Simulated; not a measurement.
A starting guess for Ti2BiN:

```yaml
crystal:
  lattice:
    - [3.21988, 0.00000, 0.00000]
    - [-1.60994, 2.78850, 0.00000]
    - [0.00000, 0.00000, 14.23760]
  atoms:
    - { symbol: Ti, position: [0.33333, 0.66667, 0.58720], spin: 1.0 }
    - { symbol: Ti, position: [0.66667, 0.33333, 0.41280], spin: 1.0 }
    - { symbol: Ti, position: [0.66667, 0.33333, 0.08720], spin: 1.0 }
    - { symbol: Ti, position: [0.33333, 0.66667, 0.91280], spin: 1.0 }
    - { symbol: Bi, position: [0.33333, 0.66667, 0.25000] }
    - { symbol: Bi, position: [0.66667, 0.33333, 0.75000] }
    - { symbol: N, position: [0.00000, 0.00000, 0.00000] }
    - { symbol: N, position: [0.00000, 0.00000, 0.50000] }
```

Problem. What pressure and largest force component does PBEsol (plane waves, PAW) find here?

Solution. -11.9 GPa and 2.57 eV/Å.

Problem. Cell and atoms are relaxed under the start's symmetry. What changes?

Solution. The volume shrinks by 6.0 % and the energy changes by -218 meV/atom; space group P6_3/mmc. Structure at the end of this first relaxation, on a coarse k-mesh:
```yaml
crystal:
  lattice:
    - [3.25968, 0.00000, 0.00000]
    - [-1.62984, 2.82296, 0.00000]
    - [0.00000, 0.00000, 13.06277]
  atoms:
    - { symbol: Ti, position: [0.33333, 0.66667, 0.57343] }
    - { symbol: Ti, position: [0.66667, 0.33333, 0.42657] }
    - { symbol: Ti, position: [0.66667, 0.33333, 0.07343] }
    - { symbol: Ti, position: [0.33333, 0.66667, 0.92657] }
    - { symbol: Bi, position: [0.33333, 0.66667, 0.25000] }
    - { symbol: Bi, position: [0.66667, 0.33333, 0.75000] }
    - { symbol: N, position: [0.00000, 0.00000, 0.00000] }
    - { symbol: N, position: [0.00000, 0.00000, 0.50000] }
```

The start of the workflow was typed in or built on a structure type; neither database checked (COD, Materials Project) lists it. Its standing as an ambient phase is unchecked. The cell was relaxed with PBEsol under the symmetry of its start; its stability against distortions is not shown here. The workflow began spin-polarised and lost its moments. Scalar-relativistic: spin–orbit coupling is off unless named, which matters more the heavier the elements.

Potentials: the later of the program's two PAW sets.
